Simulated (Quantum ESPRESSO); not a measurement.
Field gradients of ZrO2 from a PBE PAW density (pw.x of a modified build of Quantum ESPRESSO, JTH datasets) with the all-electron reconstruction of Petrilli and co-workers. The input of pw.x:

```
&CONTROL
  calculation = 'scf'
  prefix = 'x'
  pseudo_dir = './pseudo'
  outdir = './out'
  tprnfor = .true.
/
&SYSTEM
  ibrav = 0
  nat = 12
  ntyp = 2
  ecutwfc = 45
  ecutrho = 180
  occupations = 'fixed'
  nbnd = 52
/
&ELECTRONS
  conv_thr = 1e-11
/
ATOMIC_SPECIES
Zr 91.224 Zr.GGA_PBE-JTH.UPF
O 15.999 O.GGA_PBE-JTH.UPF
CELL_PARAMETERS angstrom
    7.666090000000     0.000000000000     0.000000000000
    0.000000000000     3.447790000000     0.000000000000
    0.000000000000     0.000000000000     5.425840000000
ATOMIC_POSITIONS crystal
Zr     0.830430000000     0.250000000000     0.143950000000
Zr     0.169570000000     0.750000000000     0.856050000000
Zr     0.669570000000     0.750000000000     0.643950000000
Zr     0.330430000000     0.250000000000     0.356050000000
O      0.109980000000     0.250000000000     0.108450000000
O      0.890020000000     0.750000000000     0.891550000000
O      0.390020000000     0.750000000000     0.608450000000
O      0.609980000000     0.250000000000     0.391550000000
O      0.356640000000     0.750000000000     0.130950000000
O      0.643360000000     0.250000000000     0.869050000000
O      0.143360000000     0.250000000000     0.630950000000
O      0.856640000000     0.750000000000     0.369050000000
K_POINTS automatic
3 7 4 0 0 0
```
The cell comes from the Materials Project (a computed structure). It is ZrO2 in Pnma; whether this form has been observed was not checked. Stability against distortions was not tested. The run has no spin polarisation.

Vzz is the sum of three terms, each taken along its main axis: the smooth valence density, the ions (nucleus and frozen core) with the augmentation charges of all other spheres, and the all-electron minus smooth density in the atom's own sphere. The split hangs on the datasets.  Cores are frozen. Against all-electron runs on small test molecules, this scheme's |Vzz| missed by −2 to +6 % on O. Zr had no test against all-electron runs.

| site | smooth valence density | ions and other spheres | own sphere | Vzz (a.u.) |
|---|---|---|---|---|
| Zr (atoms 1, 2, 3, 4) | 0.079 | -0.080 | ___ | ___ |
| O1 (atoms 5, 6, 7, 8) | -0.130 | 0.167 | ___ | ___ |
| O2 (atoms 9, 10, 11, 12) | 0.254 | -0.291 | ___ | ___ |

Some entries are withheld; supply them.


- Zr (atoms 1, 2, 3, 4), own sphere: -0.138
- Zr (atoms 1, 2, 3, 4), Vzz (a.u.): -0.140
- O1 (atoms 5, 6, 7, 8), own sphere: 0.100
- O1 (atoms 5, 6, 7, 8), Vzz (a.u.): 0.137
- O2 (atoms 9, 10, 11, 12), own sphere: -0.106
- O2 (atoms 9, 10, 11, 12), Vzz (a.u.): -0.142
